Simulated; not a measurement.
# RaRe in the CuAu-type structure

Level of theory: DFT, r²SCAN, scalar-relativistic, no spin polarisation; plane waves to 600 eV with PAW datasets, Γ-centred 10×10×6 mesh, 0.05 eV Gaussian smearing; PAW files: the program's generated set soft_2.

```yaml
crystal:
  lattice:
    - [3.50699, 0.00000, 0.00000]
    - [0.00000, 3.50699, 0.00000]
    - [0.00000, 0.00000, 5.47593]
  atoms:
    - { symbol: Ra, position: [0.00000, 0.00000, 0.00000] }
    - { symbol: Re, position: [0.50000, 0.50000, 0.50000] }
```

The start was a prototype's sites filled with these elements, not a measured cell.

At this volume the pressure is -9.0 GPa, so the search was stopped short, and this level's equilibrium lies at a smaller volume.

Path: Γ–X–M–Γ–Z–R–A–Z | X–R | M–A, with Γ = (0.000, 0.000, 0.000), X = (0.000, 0.500, 0.000), M = (0.500, 0.500, 0.000), Z = (0.000, 0.000, 0.500), R = (0.000, 0.500, 0.500), A = (0.500, 0.500, 0.500) in reciprocal vectors of the calculation's cell.

Is it a metal or an insulator, and if it has a gap, where are the band edges on this path?

A metal: bands cross the Fermi level.

Bands as a text map, energy in eV from the Fermi level (dashes), each leg drawn with the same width:
```
  3.71 |   *     *   *    *                        *  **            **     
  3.43 |          *    *       *      *  *   *   **                   *****
  3.14 |**   *   * **        ** **      * **         *  *        **        
  2.86 |  *          **  * **     ****                   *      *  *       
  2.57 |  *   *    * * **   *          *  * *          *       *    *      
  2.29 |**     **   * *    * *             *        *     ********** *     
  2.00 |  ****** *****   ** * *           *******  *      ****  *** *      
  1.71 |**        **  *      ***      *  *   *   **            *   ********
  1.43 |         *     *       ***   *     ****         *     *  **    *   
  1.14 |    *     *  * *        * ***   *      *      *  *   *  *     *    
  0.86 |***     **          ***********   *   * *       **     *        *  
  0.57 |   ***             *     *     *         *** * *    * *        * **
  0.29 |  *******   *   * *    **************    * ** * ***********        
  0.00 |***----*-----------****---*------*****-**----***--*********-----*--
 -0.29 |   *  * *        ***       *         ****   **      *              
 -0.57 |    **** * *     **         ***      *** * **   ****             * 
 -0.86 |    * * ***                    ******  **** ****   ********      **
 -1.14 |   * *    **    ***                   ******  *     **         ** *
 -1.43 |  * *      **  **  *         ****    *  * *    **     *      ******
 -1.71 | ***      * *****   *  ********  ****       *   **     ********    
 -2.00 |**       * * **      ****              *                   **   *  
 -2.29 |       **   *   *                            *    **           *   
 -2.57 |      *      * * *                    *       *     *        **    
 -2.86 |              *                                *     **    **      
 -3.14 |     *                        ****   *          *      *           
 -3.43 |                  *        ***    ***            *      ***        
 -3.71 |    *                     *                                        
 -4.00 |                                                                   
        Γ      X      M      Γ      Z      R      A      ZX       RM      A
```

With 35 valence electrons in the calculation's cell and no magnetic order, the bands, two electrons each, can't all be full or empty: band theory demands a metal. (Only strong correlation, outside this picture, could make a Mott insulator of it.)

These numbers lack spin–orbit coupling.

Cost: the r2SCAN single point behind this (2 atoms in its input) took 18 s (wall time) on 2 threads (processor not recorded). The program was a development build.
